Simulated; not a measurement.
Consider the following.

MoS:
```cif
data_MoS
_chemical_formula_sum 'Mo1 S1'
_space_group_name_H-M_alt 'Pm-3m'
_space_group_IT_number 221
_space_group_name_Hall '-P 4 2 3'
_cell_length_a 2.99884
_cell_length_b 2.99884
_cell_length_c 2.99884
_cell_angle_alpha 90.000
_cell_angle_beta 90.000
_cell_angle_gamma 90.000
loop_
_atom_site_label
_atom_site_type_symbol
_atom_site_symmetry_multiplicity
_atom_site_Wyckoff_symbol
_atom_site_fract_x
_atom_site_fract_y
_atom_site_fract_z
_atom_site_occupancy
Mo1 Mo 1 a 0.00000 0.00000 0.00000 1
S1 S 1 b 0.50000 0.50000 0.50000 1
```

This is the r²SCAN-relaxed structure.

**Question.** All from plane-wave PAW r²SCAN, unless another level is named. Give the electronic character.

**Answer.** metallic (no gap).

**Question.** And the density of states at the Fermi level?

**Answer.** 0.64 states/eV per atom (mean over ±0.08 eV).

**Question.** What about the formation energy from the elements (no fitted shifts)?

**Answer.** -0.16 eV/atom.

**Question.** Predict the gap with spin–orbit coupling.

**Answer.** none (metallic).

A made-up cell: these elements were put on the sites of a structure type; neither database checked (COD, Materials Project) lists it. Whether it is the stable phase at ambient conditions was not checked. Symmetry was held in the r²SCAN relaxation; whether a distortion lowers the energy is not shown. The run is not spin-polarised. The references are the lowest solids computed at this level, not always the standard phases. Scalar-relativistic: spin–orbit coupling is off unless named, which matters more the heavier the elements.

Potentials: the earlier of the program's two PAW sets. The files were generated under PBE; for other functionals the program regenerates the frozen cores, and for LDA and PBEsol the local potential too.
